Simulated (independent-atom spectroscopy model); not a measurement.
# X-ray reflectivity of InSb / C / Ta / SiC

Calculated: specular X-ray reflectivity by Parratt recursion with Névot-Croce roughness and Henke factors; no beam divergence or background; θ is the grazing angle of incidence, not 2θ. Photon energy 8047.8 eV; layers from the top.

| layer | density (g/cm³) | thickness (nm) | roughness of its top (nm) |
| --- | --- | --- | --- |
| InSb | 5.53 | 52.8 | 0.31 |
| C | 2.11 | 4.66 | 0.92 |
| Ta | 14.44 | 48.3 | 0.89 |
| SiC | 3.21 | substrate | 0.34 |

(θ (°), log₁₀ R): (0.060, -0.02), (0.070, -0.02), (0.080, -0.02), (0.090, -0.03), (0.100, -0.03), (0.110, -0.03), (0.120, -0.04), (0.130, -0.04), (0.140, -0.05), (0.150, -0.05), (0.160, -0.05), (0.170, -0.06), (0.180, -0.06), (0.190, -0.07), (0.200, -0.08), (0.210, -0.08), (0.220, -0.09), (0.230, -0.10), (0.240, -0.11), (0.250, -0.12), (0.260, -0.13), (0.270, -0.15), (0.280, -0.18), (0.290, -0.21), (0.300, -0.26), (0.310, -0.34), (0.320, -0.46), (0.330, -0.62), (0.340, -0.77), (0.350, -0.71), (0.360, -0.89), (0.370, -1.46), (0.380, -1.04), (0.390, -0.79), (0.400, -0.93), (0.410, -1.71), (0.420, -1.72), (0.430, -0.94), (0.440, -0.80), (0.450, -0.98)

The reflectivity stays below one half from 0.31° on. Away from its ends the grid shows 3 minima deeper than 0.02 in log₁₀ R, and log₁₀ R is -1.0 at 0.45°.
